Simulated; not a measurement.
Gd:
```yaml
crystal:
  lattice:
    - [1.76820, 1.02087, 8.52248]
    - [-1.76820, 1.02087, 8.52248]
    - [0.00000, -2.04174, 8.52248]
  atoms:
    - { symbol: Gd, position: [0.00000, 0.00000, 0.00000] }
    - { symbol: Gd, position: [0.22177, 0.22177, 0.22177] }
    - { symbol: Gd, position: [0.77823, 0.77823, 0.77823] }
```

Relaxed with PBEsol. The run started spin-polarised and ended ferromagnetic.

Q: Which orbitals make up the states near the Fermi level in DFT-PBEsol with PAW potentials?

A: Within 0.5 eV of the Fermi level: Gd 5d 48 %, Gd 4f 46 %. Projections are on Löwdin-orthogonalised atomic valence shells; empty p or d shells of many metals are not among them.

Q: Tabulate the density of states.

A: States/eV per cell of 3 atoms, in 0.25 eV bins, energy from the Fermi level.

| E (eV) | total | Gd 4f | Gd 5d | Gd 6s |
|---|---|---|---|---|
| -5.20 | 0.00 | 0.00 | 0.00 | 0.00 |
| -4.95 | 0.05 | 0.00 | 0.00 | 0.05 |
| -4.70 | 6.17 | 6.04 | 0.02 | 0.10 |
| -4.45 | 78.05 | 77.74 | 0.13 | 0.13 |
| -4.20 | 0.24 | 0.02 | 0.01 | 0.20 |
| -3.95 | 0.30 | 0.00 | 0.01 | 0.27 |
| -3.70 | 0.38 | 0.00 | 0.03 | 0.33 |
| -3.45 | 0.46 | 0.00 | 0.05 | 0.38 |
| -3.20 | 0.56 | 0.00 | 0.08 | 0.44 |
| -2.95 | 0.69 | 0.00 | 0.14 | 0.51 |
| -2.70 | 0.89 | 0.00 | 0.26 | 0.58 |
| -2.45 | 1.52 | 0.00 | 0.75 | 0.70 |
| -2.20 | 1.78 | 0.01 | 1.01 | 0.69 |
| -1.95 | 2.12 | 0.01 | 1.34 | 0.70 |
| -1.70 | 2.94 | 0.02 | 2.11 | 0.72 |
| -1.45 | 3.20 | 0.03 | 2.47 | 0.60 |
| -1.20 | 3.36 | 0.05 | 2.74 | 0.47 |
| -0.95 | 3.85 | 0.09 | 3.28 | 0.38 |
| -0.70 | 3.79 | 0.15 | 3.29 | 0.24 |
| -0.45 | 3.38 | 0.16 | 2.94 | 0.18 |
| -0.20 | 4.55 | 0.49 | 3.70 | 0.20 |
| 0.05 | 6.47 | 1.67 | 4.32 | 0.24 |
| 0.30 | 10.74 | 6.69 | 3.47 | 0.28 |
| 0.55 | 39.48 | 35.80 | 2.95 | 0.26 |
| 0.80 | 36.49 | 32.79 | 3.26 | 0.20 |
| 1.05 | 6.28 | 2.23 | 3.56 | 0.24 |
| 1.30 | 5.68 | 1.34 | 3.80 | 0.27 |
| 1.55 | 4.38 | 0.51 | 3.41 | 0.24 |
| 1.80 | 5.92 | 0.47 | 4.86 | 0.27 |
| 2.05 | 5.21 | 0.37 | 4.24 | 0.24 |
| 2.30 | 3.67 | 0.19 | 3.13 | 0.17 |
| 2.55 | 3.56 | 0.13 | 3.09 | 0.17 |

Space group R-3m (9R (Sm type)). The workflow started from a Materials Project entry (that database holds measured and hypothetical structures alike); the Crystallography Open Database copy checked does not list it. It is not the phase usual at ambient conditions (space group No. 194). The PBEsol relaxation kept the symmetry of its start; whether a distortion lowers the energy is not shown. Spin order of the final state: ferromagnetic, not a proven ground state. Caveat: open 4f shells can settle in a state that is not the lowest. The program gave a warning on the electronic state, which may not be the lowest. No Hubbard U is applied, so the empty 4f states lie too close to the Fermi level and the filled ones too high; the large 4f share near the Fermi level is a failing of the functional. Scalar-relativistic: spin–orbit coupling is off unless named, which matters more the heavier the elements.

Potentials: the later of the program's two PAW sets.
